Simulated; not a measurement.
SiBCN (R3m), relaxed and computed with several functionals (plane waves, PAW).

```json
[
 {"functional": "PBEsol", "a (Å)": "2.830", "c (Å)": "13.926", "V (Å³/atom)": "8.05", "gap (eV)": "0.14", "ΔH_f (eV/atom)": "-0.45", "electron conductivity mass (mₑ)": "0.34"},
 {"functional": "PBE", "a (Å)": "2.844", "c (Å)": "14.043", "V (Å³/atom)": "8.19", "gap (eV)": "0.29", "ΔH_f (eV/atom)": "-0.33", "electron conductivity mass (mₑ)": "0.35"},
 {"functional": "r²SCAN", "a (Å)": "?", "c (Å)": "?", "V (Å³/atom)": "?", "gap (eV)": "?", "ΔH_f (eV/atom)": "?", "electron conductivity mass (mₑ)": "?"}
]
```

Problem. Complete the blanks.

Solution. 
- r²SCAN, a (Å): 2.830
- r²SCAN, c (Å): 14.023
- r²SCAN, V (Å³/atom): 8.10
- r²SCAN, gap (eV): 0.64
- r²SCAN, ΔH_f (eV/atom): -0.45
- r²SCAN, electron conductivity mass (mₑ): 0.34

Typed or built starts, not in the databases checked: SiBCN, R3m (B on 3a, N on 3a, Si on 3a, C on 3a). All cells were relaxed under the symmetry of their starts (and spin orders); stability against distortions was not tested throughout.

Potentials: the earlier of the program's two PAW sets. The files were generated under PBE; for other functionals the program regenerates the frozen cores, and for LDA and PBEsol the local potential too.

The program is a plane-wave DFT code.

Formation energies count from the lowest solids of the elements computed at the same level, not from gases.
